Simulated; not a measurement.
TiS₂:
```cif
data_S2Ti
_chemical_formula_sum 'Ti1 S2'
_space_group_name_H-M_alt 'P-3m1'
_space_group_IT_number 164
_space_group_name_Hall '-P 3 2"'
_cell_length_a 3.35072
_cell_length_b 3.35072
_cell_length_c 5.63748
_cell_angle_alpha 90.000
_cell_angle_beta 90.000
_cell_angle_gamma 120.000
loop_
_atom_site_label
_atom_site_type_symbol
_atom_site_symmetry_multiplicity
_atom_site_Wyckoff_symbol
_atom_site_fract_x
_atom_site_fract_y
_atom_site_fract_z
_atom_site_occupancy
Ti1 Ti 1 a 0.00000 0.00000 0.00000 1
S1 S 2 d 0.66667 0.33333 0.25272 1
```

This is the PBEsol-relaxed structure.

Q: All from PBEsol in a plane-wave PAW code, unless another level is named. Give the electronic character.

A: metallic (no gap).

Q: Next, the density of states at the Fermi level?

A: 0.16 states/eV per atom (mean over ±0.08 eV).

Q: And the formation energy from the elements (no fitted shifts)?

A: -1.35 eV/atom.

Symmetry was held in the PBEsol relaxation. The workflow began spin-polarised and lost its moments. A crystal of weakly bound layers computed without a dispersion correction: the cell and the soft elastic constants depend strongly on that. The references are the lowest solids computed at this level, not always the standard phases.

Potentials: the earlier of the program's two PAW sets. The files were generated under PBE; for other functionals the program regenerates the frozen cores, and for LDA and PBEsol the local potential too.
